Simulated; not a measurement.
BiOF:
```xyz
6
Lattice="3.8006 0.0000 0.0000 0.0000 3.8006 0.0000 0.0000 0.0000 6.2405" Properties=species:S:1:pos:R:3 pbc="T T T"
Bi     0.0000     1.9003     4.9418
Bi     1.9003     0.0000     1.2987
O      0.0000     0.0000     0.0000
O      1.9003     1.9003     0.0000
F      1.9003     0.0000     4.0289
F      0.0000     1.9003     2.2116
```

Relaxed with PBE. Special points in fractions of this cell's reciprocal vectors: Γ (0.000, 0.000, 0.000); X (0.000, 0.500, 0.000); M (0.500, 0.500, 0.000); Z (0.000, 0.000, 0.500); R (0.000, 0.500, 0.500); A (0.500, 0.500, 0.500).

Task: List the band energies nearest the valence-band maximum at these points for the unnamed program at the PBE level (PAW).

Result: In eV from the valence-band maximum; about four levels below and three above (degenerate sets whole), none deeper than 8.9 eV; points with the same levels are listed once.

| k | below | above |
|---|---|---|
| Γ | -1.54 -1.03 -1.03 -0.45 | 3.63 4.60 5.61 5.61 |
| X | -1.77 -1.77 -0.34 -0.34 | 4.26 4.26 6.18 6.18 |
| M | -0.86 -0.86 -0.33 -0.33 | 4.28 4.28 6.60 6.60 |
| Z | -1.53 -1.02 -1.02 0.00 | 3.15 4.03 5.79 5.79 |
| R | -1.52 -1.52 -0.47 -0.47 | 4.06 4.06 6.25 6.25 |
| A | -1.85 -1.85 -0.33 -0.33 | 4.16 4.16 6.28 6.28 |

Space group P4/nmm. The workflow started from a Materials Project entry (that database holds measured and hypothetical structures alike); the Crystallography Open Database files this formula in space group No. 129, but the cells were not matched. Its standing as an ambient phase is unchecked. Symmetry was held in the PBE relaxation; whether a distortion lowers the energy is not shown. A crystal of weakly bound units computed without a dispersion correction: the cell and the soft elastic constants depend strongly on that. Spin–orbit coupling is left out wherever it is not named.

Potentials: the later of the program's two PAW sets.
